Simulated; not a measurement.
Screening note. The current through a thin insulator falls as exp(−2kd), with k the slowest decay constant of states in the gap.

The yardstick is sapphire. The Fermi level is put at mid-gap. Of the planes computed for each crystal, the one with the slowest decay is listed. Wanted: the thickness for 6 decades of attenuation, and how many decades a 1.0 nm film gains over the reference.

Where the numbers come from (unnamed code with an older set of its potentials): plane, in the cell as filed, gap, decay constant k, slowest state: r²SCAN, complex band structure, on cells taken as filed or relaxed beforehand.

Not checked to be the ambient phase: LiNbO2 (P6₃/mmc, hP8); Na2WO4 (spinel); ScCuO2 (P6₃/mmc, hP8). Cells under pressure at the level used (negative: too large): LiNbO2 (P6₃/mmc, hP8) −5 GPa, sapphire −7 GPa. Spin–orbit coupling is left out unless named; no shift is given for LiNbO2 (P6₃/mmc, hP8), Na2WO4 (spinel).

Working rules: decades per nm = 2k × 10 Å/ln 10 = 8.686 k; thickness = 6/(decades per nm); extra decades of a 1.0 nm film = 1.0 × (row − reference).

| crystal | plane, in the cell as filed | gap on the mesh (eV) | k at mid-gap (1/Å) | planes computed | slowest state | decades per nm | thickness (nm) | decades beyond the reference |
|---|---|---|---|---|---|---|---|---|
| LiNbO2 (P6₃/mmc, hP8) | (100) | 1.79 | 0.262 | 3 | at Γ | ___ | ___ | ___ |
| Na2WO4 (spinel) | (110) | 5.61 | 0.494 | 3 | at Γ | ___ | ___ | ___ |
| sapphire (α-Al2O3), reference | (100) | 6.76 | 0.394 | 1 | at Γ | 3.422 | 1.75 | 0.0 |
| ScCuO2 (P6₃/mmc, hP8) | (100) | 2.57 | 0.272 | 2 | at Γ | ___ | ___ | ___ |

Problem. Some entries are withheld; supply them.

Solution. 
- LiNbO2 (P6₃/mmc, hP8): decades per nm: 8.686 × 0.262 = 2.276; thickness: 6/2.276 = 2.64 nm; decades beyond the reference: 1.0 × (2.276 − 3.422) = −1.1.
- Na2WO4 (spinel): decades per nm: 8.686 × 0.494 = 4.291; thickness: 6/4.291 = 1.40 nm; decades beyond the reference: 1.0 × (4.291 − 3.422) = 0.9.
- ScCuO2 (P6₃/mmc, hP8): decades per nm: 8.686 × 0.272 = 2.363; thickness: 6/2.363 = 2.54 nm; decades beyond the reference: 1.0 × (2.363 − 3.422) = −1.1.

Ranking by decades per nm, highest first: Na2WO4 (spinel) (4.291 ± 0.26), sapphire (3.422 ± 0.21), ScCuO2 (P6₃/mmc, hP8) (2.363 ± 0.14) ≈ LiNbO2 (P6₃/mmc, hP8) (2.276 ± 0.14). The ± follows from allowances picked for this note (decay constant k 6 %), carried to first order and added in quadrature; ≈ joins neighbours closer than their two ± added in quadrature. 1 of the 3 others clearly beat the reference on this figure.

The gaps are the functional's own, as a rule smaller than measured ones, and k shrinks with them; planes not computed could decay more slowly; interface matching and symmetry filtering by the electrodes are not included. Where several phases of a formula are at hand, those over 0.1 eV/atom above the lowest were not drawn (by r²SCAN where it compared them, else by the largest value; a layered or molecular lowest phase counts only with a dispersion term); other phases could lie lower still. Crystals of Pb, Bi, Tl or Hg, those whose gap spin–orbit coupling moves by over 0.3 eV, and those of Te, I or Sb with no such test at hand were not drawn. Values belong to the structures named, which need not be the stable ones; other polymorphs differ. Rows were sampled with a lean to familiar crystals, related or not, whatever their agreement with measurement; tables with many equal figures were not kept. Limits of the draw: gap over 1 eV, no crystals of layers held together by van der Waals forces alone (layered oxides bound through Li or Cu, as here, are let in), primitive or conventional cells alone; no unfamiliar magnets, and cubic perovskites only if shown or known to be stable. As a rule kept out of such tables: 4f compounds, open-shell compounds run without a Hubbard term, cells found unstable in the tests at hand, cells close to a higher symmetry, and runs set to a pressure or over 12 % in volume from the crystal's fullest run.
